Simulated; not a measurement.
Here is the system:

Ba$_{2}$HfS$_{4}$:
```cif
data_Ba2HfS4
_chemical_formula_sum 'Ba2 Hf1 S4'
_space_group_name_H-M_alt 'P 1'
_space_group_IT_number 1
_cell_length_a 8.64106
_cell_length_b 8.64106
_cell_length_c 8.64106
_cell_angle_alpha 146.738
_cell_angle_beta 146.738
_cell_angle_gamma 47.751
loop_
_space_group_symop_operation_xyz
  'x, y, z'
loop_
_atom_site_label
_atom_site_type_symbol
_atom_site_fract_x
_atom_site_fract_y
_atom_site_fract_z
_atom_site_occupancy
Ba1 Ba 0.35782 0.35782 0.00000 1
Ba2 Ba 0.64218 0.64218 0.00000 1
Hf1 Hf 0.00000 0.00000 0.00000 1
S1 S 0.50000 0.00000 0.50000 1
S2 S 0.00000 0.50000 0.50000 1
S3 S 0.83788 0.83788 0.00000 1
S4 S 0.16212 0.16212 0.00000 1
```

This is the r²SCAN-relaxed structure.

Question: All from r²SCAN (plane waves, PAW), unless another level is named. Estimate the gap with spin–orbit coupling.

Answer: 1.17 eV.

Question: Next, the HSE06 gap on the r²SCAN cell?

Answer: 1.65 eV.

Question: What about the weight of the conduction-edge state by species (Voronoi cells)?

Answer: Hf 58 %, S 36 %, Ba 6 %.

Space group I4/mmm. The workflow started from a Materials Project entry (that database holds measured and hypothetical structures alike); the Crystallography Open Database copy checked does not list it. Its standing as an ambient phase is unchecked. Symmetry was held in the r²SCAN relaxation; its stability against distortions is not shown here. No spin polarisation was allowed. Spin–orbit coupling is left out wherever it is not named.

Potentials: the later of the program's two PAW sets.
